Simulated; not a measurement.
Formation energies at 0 K from r²SCAN (plane waves, PAW), against the elements in the same set-up, with no fitted corrections:

| phase | ΔH_f (eV/atom) |
|---|---|
| TaNi3, I4/mmm (Ni on 4d, Ta on 2a, Ni on 2b) | -0.342 |
| Ta2Ni, I4/mcm (Ta on 8h, Ni on 4a) | -0.253 |
| TaNi2, MoSi2 or CaC2 type | -0.320 |

### Question
Is TaNi2, MoSi2 or CaC2 type stable against these phases and the elements?

### Answer
The lowest competing mixture is 0.80 TaNi3 + 0.20 Ta2Ni (fractions of atoms) at -0.324 eV/atom, so it lies 4 meV/atom above it and would decompose. The full set behind this holds at least three quarters of the ordered compounds of these elements in the selection from the Crystallography Open Database that was checked; others could change the result.

Standing as an ambient phase not checked: TaNi2, MoSi2 or CaC2 type; TaNi3, I4/mmm (Ni on 4d, Ta on 2a, Ni on 2b); Ta2Ni, I4/mcm (Ta on 8h, Ni on 4a). Began spin-polarised and lost the moments: TaNi2, MoSi2 or CaC2 type; TaNi3, I4/mmm (Ni on 4d, Ta on 2a, Ni on 2b); Ta2Ni, I4/mcm (Ta on 8h, Ni on 4a). All cells were relaxed under the symmetry of their starts (and spin orders); stability against distortions was not tested throughout. Scalar-relativistic: spin–orbit coupling is off unless named, which matters more the heavier the elements.

Potentials: the later of the program's two PAW sets.

Formation energies count from the lowest solids of the elements computed at the same level, not from gases.
